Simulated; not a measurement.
The computed numbers are results of PBEsol, scalar-relativistic (collinear spin) in a plane-wave PAW code at 420 eV, Γ-centred 8×8×8 mesh, 0.05 eV Gaussian smearing. The datasets are the program's generated set soft_2.

The calculation on XCrGe, where X is one element, gave:

```
Space group                                  : P-6m2 (No. 187)
Conventional cell                            : a = 4.302 Å, b = 4.302 Å, c = 3.697 Å, α = 90.00°, β = 90.00°, γ = 120.00°
Volume                                       : 19.75 Å³/atom
Band gap                                     : zero (metallic)
Density of states at the Fermi level         : 0.77 states/(eV·atom)
Magnetic state                               : ferrimagnetic (the only order tried)
Site spin moments                            : X 6.62; Cr -2.83 μB
Spin moment of the cell                      : 3.76 μB
f electrons (orthogonalised atomic orbitals) : X 7.20
```

Sites: X on 1a, Cr on 1f, Ge on 1d.

Question: Which element is X?
A. Cm
B. Pa
C. Ac
D. Th

Answer: A. X is Cm, so the compound is CmCrGe.

This is a trial structure made by placing the elements on a prototype's sites, so it needn't be the stable form.

Without a U the 5f levels of Cm lie too near the Fermi level, so their share of the states there, and what hangs on it, is overstated. Spin–orbit coupling, which matters for such heavy elements, is left out. The run wasn't fully tested for a lower electronic state. Site moments are of spin, integrated over atomic spheres. The antiparallel order was set by the start and isn't a prediction.

Cost: a run of the calculation behind this (3 atoms in its input, 2 SCF iterations) needed 37 s (wall time) on 4 threads of Arm Neoverse V1. Launch command: `dft run input.yaml --threads 4 --pin off --max-ram 4096MiB --backend cpu --events-out ev --progress --plain --runs-dir out`. The host was shared, so the time is rough. The program was a development build.
